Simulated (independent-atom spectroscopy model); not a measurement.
# CaGaAu: electron backscattering and penetration

Material: CaGaAu, density 7.973 g/cm³ (from a cell in the Crystallography Open Database). Monte Carlo simulation with 6000 electron tracks, free-atom Dirac elastic cross sections and the Joy-Luo stopping power; no straggling, secondaries or channelling.

Input settings:

```yaml
task: "sem"
elements: ["Ca", "Ga", "Au"]
counts: [1, 1, 1]
density: 7.973   # g/cm^3
beam_energy: [5, 30, 50]   # keV
tilt: 70   # deg
```

Beam tilt 70° from the normal.

| beam (keV) | backscatter coefficient | mean exit energy / beam energy | depth holding 99 % of tracks (nm) | median deposition depth (nm) | radius holding 90 % of exits (nm) |
| --- | --- | --- | --- | --- | --- |
| 5 | 0.64 | 0.81 | 130 | 27 | 73 |
| 30 | 0.66 | 0.85 | 2000 | 530 | 1100 |
| 50 | 0.66 | 0.86 | 4600 | 1200 | 2500 |

Run: 1.6 s of CPU time on 1 thread of Intel(R) Xeon(R) Processor @ 2.60GHz (shared host), peak memory 0.87 GiB.
